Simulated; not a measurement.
Unnamed-code input:

Unnamed-code input:
```yaml
crystal:
  lattice:
    - [1.6276660971, 0.9397334593, 5.548875801]
    - [-1.6276660971, 0.9397334593, 5.548875801]
    - [0.0, -1.8794669186, 5.548875801]
  atoms:
    - { symbol: Cd, position: [0.0, 0.0, 0.0] }
    - { symbol: Sn, position: [0.5, 0.5, 0.5] }
    - { symbol: N, position: [0.7618286789, 0.7618286789, 0.7618286789] }
    - { symbol: N, position: [0.2381713211, 0.2381713211, 0.2381713211] }
kpoints:
  mp_grid: { grid: [10, 10, 10] }
  band_path:
    path:
      - [[0.0, 0.0, 0.0], [0.5, 0.5, 0.5], [0.8142124429, 0.1857875571, 0.5]]  # Γ-T-H_2
      - [[0.5, -0.1857875571, 0.1857875571], [0.5, 0.0, 0.0], [0.0, 0.0, 0.0], [0.3428937786, -0.3428937786, 0.0]]  # H_0-L-Γ-S_0
      - [[0.6571062214, 0.0, 0.3428937786], [0.5, 0.0, 0.5], [0.0, 0.0, 0.0]]  # S_2-F-Γ
      - [VBM, CBM]
    npoints: 16
hamiltonian:
  xc: r2scan
  pseudopotentials: { paw: { folder: ./paw }, kind: paw }
scf:
  n_extra_bands: 8
  convergence: { dr2_threshold: 0.0000000001 }
  occupations: { method: fixed }
checkpoint: { write: static.run }
output:
  forces: true
  stress: true
  eigenvalues: true
  cutoff_correction: 700 eV
  dos:
    e_range: [-15.0, 12.0]
    de: 0.05
    nscf_kmesh: { grid: [15, 15, 15] }
    projected: { site_lists: { cell: [Cd, N, Sn] } }
```

Output (shortened):

```
basis.fft_grid_basis auto: the FFT boxes are laid along the combinations [[1, 0, -1], [0, 1, -1], [0, 0, 1]] of the cell's own vectors, 3.255, 3.255 and 5.859 …
Pseudopotentials: kind: paw
Pseudopotential: Cd, paw, valence charge 20
Pseudopotential: Sn, paw, valence charge 14
Pseudopotential: N, paw, valence charge 5
Functional definition: r2SCAN
Crystal: 4 atoms, lattice volume = 50.924 Å³
Basis set: ecut = 500 eV, 1287 PW (Γ), FFT grids on a1−a3, a2−a3, a3, exchange–correlation on 96×96×180 points (64 copies of the dense FFT grid, shifted against one another)
Bands: 30, of which v1, the nominal top of the filled ones, is band 22 counted from 1 (21 counted from 0)
Symmetry: 12 space group operations
Space group: R-3m (ITA 166), of the structure as read, at distance tolerance 3.7e-5 Å
k-points: 116 of 1000
PAW frozen core: Cd, regenerated for the run's functional
PAW frozen core: Sn, regenerated for the run's functional
PAW frozen core: N, regenerated for the run's functional
Initial density: superposition of atomic densities (chi_scale 0.1, normalization cell, long waves kept (reshape's long-wave potential 0.24 eV rms))
Initial wavefunctions: pseudopotential atomic-orbital guess
Eigensolver: davidson
Functional: x = r2scan, c = r2scan; τ floored in thin density (d = 2e-4 eV/Å³)
SCF iter   1: F=—  HF=-15076.145551 eV  |F-HF|=—  |Δ(HF+E_count)|=         —  Δρ=7.83e-2  dr2=3.70e0  dr2_τ=3.64e-1  ethr=3.10e-3  ⟨swp⟩=4.4  Hψ=11906  notcnv=0  defer=671
all-band conjugate gradients solve this SCF's bands
preconditioner: auto → none
SCF iter   2: F=—  HF=-15075.689950 eV  |F-HF|=—  |Δ(HF+E_count)|=   4.56e-1  Δρ=4.37e-2  dr2=5.76e-1  dr2_τ=1.57e-1  ethr=3.10e-3  ⟨swp⟩=2.9  Hψ=6656  notcnv=0  defer=682
WARN: iter 2: σ=0 fill of 22 bands saw a band overlap (occupied 14.2589 eV > unoccupied 14.2328 eV) — on an unconverged iterate often a transient of an (band_overlap_at_count)
SCF iter   3: F=—  HF=-15075.620487 eV  |F-HF|=—  |Δ(HF+E_count)|=   6.95e-2  Δρ=1.77e-2  dr2=8.51e-2  dr2_τ=6.89e-3  ethr=1.31e-3  ⟨swp⟩=2.1  Hψ=4698  notcnv=0  defer=690
SCF iter   4: F=—  HF=-15075.642571 eV  |F-HF|=—  |Δ(HF+E_count)|=   2.21e-2  Δρ=6.09e-3  dr2=1.20e-2  dr2_τ=7.26e-4  ethr=1.93e-4  ⟨swp⟩=2.2  Hψ=5009  notcnv=0  defer=696
SCF iter   5: F=—  HF=-15075.640339 eV  |F-HF|=—  |Δ(HF+E_count)|=   2.23e-3  Δρ=6.65e-4  dr2=4.74e-4  dr2_τ=1.34e-5  ethr=2.72e-5  ⟨swp⟩=2.4  Hψ=5544  notcnv=0  defer=696
SCF iter   6: F=—  HF=-15075.640243 eV  |F-HF|=—  |Δ(HF+E_count)|=   9.64e-5  Δρ=3.46e-4  dr2=4.29e-5  dr2_τ=4.18e-6  ethr=1.08e-6  ⟨swp⟩=2.0  Hψ=4475  notcnv=0  defer=696
SCF iter   7: F=—  HF=-15075.640250 eV  |F-HF|=—  |Δ(HF+E_count)|=   6.49e-6  Δρ=1.49e-4  dr2=1.09e-5  dr2_τ=5.03e-7  ethr=9.75e-8  ⟨swp⟩=2.0  Hψ=4926  notcnv=0  defer=229
SCF iter   8: F=—  HF=-15075.640238 eV  |F-HF|=—  |Δ(HF+E_count)|=   1.18e-5  Δρ=2.18e-5  dr2=1.35e-7  dr2_τ=2.50e-8  ethr=2.48e-8  ⟨swp⟩=2.0  Hψ=4718  notcnv=0  defer=226
SCF iter  10: F=-15075.640240 eV  HF=-15075.640240 eV  |F-HF|=5.82e-11  |Δ(HF+E_count)|=   5.09e-9  Δρ=4.97e-7  dr2=5.45e-11  dr2_τ=6.97e-12  ethr=1.00e-12  ⟨swp⟩=9.9  Hψ=21583  notcnv=0
SCF 1 converged in 10 iterations: F = -15075.640240 eV  dr2 = 5.45e-11
NSCF: frozen V_eff on 32 k-points
NSCF: frozen V_eff on 32 k-points
NSCF: frozen V_eff on 32 k-points
NSCF: frozen V_eff on 32 k-points
NSCF: frozen V_eff on 31 k-points
NSCF: frozen V_eff on 18 k-points
NSCF: frozen V_eff on 32 k-points
NSCF: frozen V_eff on 9 k-points
NSCF: frozen V_eff on 29 k-points
NSCF: frozen V_eff on 23 k-points
NSCF: frozen V_eff on 29 k-points
NSCF: frozen V_eff on 21 k-points
NSCF: frozen V_eff on 14 k-points
NSCF: frozen V_eff on 17 k-points
NSCF: frozen V_eff on 8 k-points
NSCF: frozen V_eff on 8 k-points
NSCF: frozen V_eff on 14 k-points
NSCF: frozen V_eff on 8 k-points
NSCF: frozen V_eff on 14 k-points
NSCF: frozen V_eff on 8 k-points
NSCF: frozen V_eff on 6 k-points
NSCF: frozen V_eff on 8 k-points
NSCF: frozen V_eff on 4 k-points
NSCF: frozen V_eff on 4 k-points
NSCF: frozen V_eff on 4 k-points
NSCF: frozen V_eff on 132 k-points
NSCF: frozen V_eff on 344 k-points
SCF converged after 10 iterations
Free energy (F): -15075.640240 eV
Harris-Foulkes:  -15075.640240 eV  (|F-HF|=5.82e-11)
Internal energy: -15075.640240 eV  (E = F + TS)
E sigma→0 (E₀):  -15075.640240 eV
Estimated correction to a cutoff of 700 eV: -0.009832 eV
Fermi energy:    14.000062 eV
--- Per-component energies (eV) ---
  E_band       = -369.625534
  E_kinetic    = 865.736912
  E_local      = -3894.194764  (includes V_loc(G=0)·N_el)
  E_nonlocal   = 338.315580
  E_hartree    = 1859.535631
  E_xc         = -380.784324
  E_vxc        = -465.913894  (∫ρ·V_xc dr)
  E_paw        = -8780.537176  (= ΣΔE_a)
  E_vpaw       = -961.555966  (= ΣTr[D̂ρ^β])
  E_aug_tail   = 0.000081  (compensation charges beyond the density's cutoff)
  E_vtau       = 28.915377  (kinetic-family band-sum trace: ∫τ·v_τ [+ j·A + Jᵃ·Aᵃ] dr)
  E_ewald      = -5083.823607
  E_core_change = 0.111427  (= ΣΔE_core)
  E_smearing   =  0.000000  (= −TS)
  E_closure    = 0.000000  (closes the sum)
  Σ components = -15075.640240   (vs F -15075.640240, Δ=0.00e0)
  [band-id]    e_kinetic+e_local+e_nonlocal+2·e_hartree+e_vxc+e_vpaw+e_augmentation_tail+e_vtau = -369.625411   (vs E_band -369.625534, Δ=1.23e-4)
--- Forces (eV/Å), atoms counted from 1 ---
  atom   1  Cd     0.00000000     0.00000000     0.00000000
  atom   2  Sn     0.00000000     0.00000000     0.00000000
  atom   3  N      0.00000000     0.00000000     0.00010780
  atom   4  N      0.00000000     0.00000000    -0.00010780
  max |Σ_I F_I| component: 0.0 eV/Å
--- Stress (GPa, compression-positive) ---
        0.001774       0.000000       0.000000
        0.000000       0.001774       0.000000
        0.000000       0.000000       0.003275
  P = ⅓ Tr σ = 0.0023 GPa (0.023 kbar)
  The stress holds the Pulay correction. Without it, at fixed plane waves, as pw.x and ABINIT print it: P = -0.0766 GPa
  The stress includes an estimate of the error left by incomplete SCF convergence (largest component -0.0001 GPa).
--- Band table (eV; the first three rows and the last of 116) ---
  k-point 0: bands = ["-90.3598", "-50.5342", "-50.5342", "-50.5141", "-7.5546", "-7.5381", "-7.5381", "-7.3919", "-7.3919", "-2.8411", "-0.4081", "5.4323", "5.8606", "5.8606", "6.2612", "6.2612", "7.6092", "12.8387", "12.9313", "12.9313", "13.7482", "13.7482", "14.2466", "17.8446", "21.2317", "22.9055", "22.9055", "26.8357", "28.3576", "28.5129"]
  k-point 1: bands = ["-90.3597", "-50.5357", "-50.5346", "-50.5140", "-7.5643", "-7.5349", "-7.5178", "-7.4121", "-7.3947", "-2.7011", "-0.3074", "5.5078", "5.8407", "5.9171", "6.2392", "6.2405", "7.7115", "11.8339", "12.5312", "12.8087", "13.3370", "13.6501", "15.4014", "18.5143", "20.5104", "23.1754", "23.2434", "25.8273", "27.8463", "27.9108"]
  k-point 2: bands = ["-90.3595", "-50.5398", "-50.5357", "-50.5135", "-7.6375", "-7.4962", "-7.4696", "-7.4461", "-7.3966", "-2.2923", "-0.0468", "5.5659", "5.8859", "6.0540", "6.1774", "6.1969", "8.0741", "10.3522", "11.3028", "12.4739", "13.2125", "13.4430", "16.9323", "19.0124", "20.2079", "23.2186", "24.0358", "24.2906", "25.4418", "27.0517"]
  k-point 115: bands = ["-90.3599", "-50.5342", "-50.5342", "-50.5141", "-7.5540", "-7.5379", "-7.5379", "-7.3916", "-7.3916", "-2.5847", "-0.9045", "5.6498", "5.8512", "5.8512", "6.2599", "6.2599", "9.0018", "9.9476", "13.2934", "13.2934", "13.3401", "13.3401", "16.9289", "17.6691", "20.6544", "23.7430", "23.7430", "24.3421", "27.0264", "27.0264"]
  band table: 30 of 30 bands, residual norms ≤ 1.0e-3 eV
```

Cost: very roughly 80 core-seconds on shared cores.

The start of the workflow was typed in or built on a structure type; neither database checked (COD, Materials Project) lists it. Whether it is the stable phase at ambient conditions was not checked. The cell was relaxed with r²SCAN under the symmetry of its start; whether a distortion lowers the energy is not shown. Its formation energy is positive at this level, so the cell may be metastable or incomplete. Scalar-relativistic: spin–orbit coupling is off unless named, which matters more the heavier the elements.

Potentials: the earlier of the program's two PAW sets. The files were generated under PBE; for other functionals the program regenerates the frozen cores, and for LDA and PBEsol the local potential too.

The unnamed code is a plane-wave DFT program.
